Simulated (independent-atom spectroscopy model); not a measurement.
Nd₂Si₂PbSe₈: X-ray fluorescence

Material: Nd₂Si₂PbSe₈, density 5.418 g/cm³ (from a DFT-relaxed cell). Calculated with the Sherman equation for a thick sample under monochromatic light: primary fluorescence only, ideal detector. Only a fixed set of main lines is modelled (Kα, Kβ; from Sc Lℓ, Lη, Lα, Lβ1-4,6,15, Lγ1-3; from Gd Mα and Mβ, which are rough), and Siegbahn partners within 80 eV are merged at their weighted mean. Lines under 1 keV or 0.3 % are left out.

Conditions: 20.216 keV photons, incidence 45°, take-off 45° from the surface.

```
energy (keV)  assignment  relative intensity  depth (μm)
       5.228    Nd Lα1,2                 1.1         3.5
       5.722      Nd Lβ1                0.79         4.2
       9.184       Pb Lℓ                0.63         7.3
      10.450      Pb Lα2                 1.5         9.2
      10.551      Pb Lα1                13.8         9.4
      11.208    Se Kα1,2               100.0          10
      12.307      Pb Lβ4                 1.0          12
      12.494    Se Kβ1,3                17.7          12
      12.614      Pb Lβ1                11.6          12
      12.620   Pb Lβ2,15                 3.9          12
      12.652      Se Kβ2                0.99          12
      12.794      Pb Lβ3                0.72         7.5
      14.765      Pb Lγ1                 1.7         8.9
```

The depth is the 1/e sampling depth of each line in this geometry.

No peak is listed for Si: its lines are not excited, lie outside the range or fall under the cut.
